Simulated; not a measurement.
Starting cell, CaClF (space group P4/nmm):

```xyz
6
Lattice="3.7805 0.0000 0.0000 0.0000 3.7805 0.0000 0.0000 0.0000 6.6354" Properties=species:S:1:pos:R:3 pbc="T T T"
Ca     0.0000     1.8902     5.3325
Ca     1.8902     0.0000     1.3028
Cl     1.8902     0.0000     4.2645
Cl     0.0000     1.8902     2.3709
F      1.8902     1.8902     0.0000
F      0.0000     0.0000     0.0000
```

The atoms are displaced by Q × the pattern below (from a DFPT mode at Γ, largest move 1; Q in Å), at fixed cell.

```tsv
atom	x	y	z
F5	0.000	0.000	-1.000
F6	0.000	0.000	1.000
```

Atoms not listed stay in place.

The numbers are results of LDA (plane waves to 420 eV, PAW, scalar-relativistic), not measurements. k mesh 9×9×5 (Γ-centred), Fermi-Dirac smearing 0.05 eV. E stands for the smeared free energy. Stress and pressure are positive under compression. CaClF was relaxed with its symmetry unable to fall. The zero of ΔE is the undisplaced structure.

| Q (Å) | P (GPa) | ΔE (meV/cell) |
|---|---|---|
| -0.100 | 0.28 | 50.1 |
| -0.083 | 0.20 | [?] |
| -0.067 | 0.13 | [?] |
| -0.050 | 0.07 | [?] |
| -0.033 | 0.03 | 5.5 |
| -0.017 | 0.01 | 1.4 |
| 0.000 | 0.00 | 0.0 |
| 0.017 | 0.01 | 1.4 |
| 0.033 | 0.03 | 5.5 |
| 0.050 | 0.07 | [?] |
| 0.067 | 0.13 | [?] |
| 0.083 | 0.20 | [?] |
| 0.100 | 0.28 | 50.1 |

Q: What belongs in the gaps?

A: 
- -0.083, ΔE (meV/cell): 34.7
- -0.067, ΔE (meV/cell): 22.2
- -0.050, ΔE (meV/cell): 12.5
- 0.050, ΔE (meV/cell): 12.5
- 0.067, ΔE (meV/cell): 22.2
- 0.083, ΔE (meV/cell): 34.7

(For displaced atoms, the force is minus the slope of the energy, and its curvature is a force constant, which sets phonon frequencies.)
